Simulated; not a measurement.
Task: TiO₂ in space group P2_1/c (No. 14; Ti on 4e, O on 4e, O on 4e) is relaxed with PBEsol (plane waves, PAW). What lattice parameters of the conventional cell result?

Result: a = 4.781 Å, b = 4.862 Å, c = 5.003 Å, β = 100.1°.

Task: Give the free coordinates with the occupied sites.

Result: In one choice of origin and axes:

```tsv
atom	site	symmetry	x	y	z
Ti	4e	1	0.2786	0.0550	0.2137
O	4e	1	0.5562	0.2586	0.0307
O	4e	1	0.0652	0.3278	0.3468
```

Task: Is it a metal or does it have a gap at this level?

Result: A gap of 2.25 eV, indirect.

The workflow started from a Materials Project entry (that database holds measured and hypothetical structures alike); the Crystallography Open Database files this formula in space group No. 14, but the cells were not matched. It is not the phase usual at ambient conditions (space group No. 61, 136, 141). The PBEsol relaxation kept the symmetry of its start; its stability against distortions is not shown here. The run is not spin-polarised.

Potentials: the earlier of the program's two PAW sets. The files were generated under PBE; for other functionals the program regenerates the frozen cores, and for LDA and PBEsol the local potential too.
